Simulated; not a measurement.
This cell of CsSnBr3 (cubic perovskite) is off equilibrium:

```
CELL_PARAMETERS angstrom
      5.94838     0.00000     0.00000
      0.00000     5.94838     0.00000
      0.00000     0.00000     5.94838
ATOMIC_POSITIONS crystal
  Cs 0.00000 0.00000 0.00000
  Sn 0.50000 0.50000 0.50000
  Br 0.00000 0.50000 0.50000
  Br 0.50000 0.50000 0.00000
  Br 0.50000 0.00000 0.50000
```

The numbers are results of PBE (plane waves to 420 eV, PAW, scalar-relativistic), not measurements. k mesh 6×6×6 (Γ-centred), Fermi-Dirac smearing 0.05 eV. Energies are smeared free energies. Stress and pressure are positive under compression. CsSnBr3 was placed on the cubic-perovskite prototype, the structure that it really takes around room temperature and above. CsSnBr3 was relaxed with its symmetry unable to fall.

### Question
Give the stress tensor in GPa and the pressure.

### Answer
```
  -0.48     0.00     0.00
   0.00    -0.48     0.00
   0.00     0.00    -0.48
```
The pressure, a third of the trace, is -0.48 GPa.

### Question
It is the relaxed cell deformed to V/V₀ = 1.027, (c/a)/(c/a)₀ = 1.000, c along z, fractional positions held. What is its energy relative to the relaxed cell?

### Answer
1.7 meV/atom.

(Under strain, the slope of the energy per volume gives the stress and its curvature an elastic modulus.)
